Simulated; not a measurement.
KNbO3:
```yaml
crystal:
  lattice:
    - [4.02647, 0.00000, 0.00000]
    - [0.00000, 4.02647, 0.00000]
    - [0.00000, 0.00000, 4.02647]
  atoms:
    - { symbol: K, position: [0.50000, 0.50000, 0.50000] }
    - { symbol: Nb, position: [0.00000, 0.00000, 0.00000] }
    - { symbol: O, position: [0.00000, 0.50000, 0.00000] }
    - { symbol: O, position: [0.50000, 0.00000, 0.00000] }
    - { symbol: O, position: [0.00000, 0.00000, 0.50000] }
```

PBE in a plane-wave PAW code gives a gap of 1.53 eV without spin–orbit coupling, maximum at R, minimum at Γ.

Problem. What happens when spin–orbit coupling is switched on?

Solution. The gap shrinks by 0.04 eV, to 1.49 eV; maximum at R, minimum at Γ.

Problem. Give the electron effective mass with spin–orbit coupling, band 1 of 2 at the edge.

Solution. 0.76 along [100], 0.52 along [110], 0.42 along [111] (mₑ).

Problem. Give the electron effective mass with spin–orbit coupling, band 2 of 2 at the edge.

Solution. 0.27 along [100], 0.32 along [110], 0.37 along [111] (mₑ).

Space group Pm-3m (cubic perovskite). This is a known high-temperature phase of the composition, computed here at zero pressure and temperature. The cell was relaxed with PBE under the symmetry of its start. At this level the phase is dynamically unstable (imaginary phonons). No spin polarisation was allowed.

Potentials: the later of the program's two PAW sets.
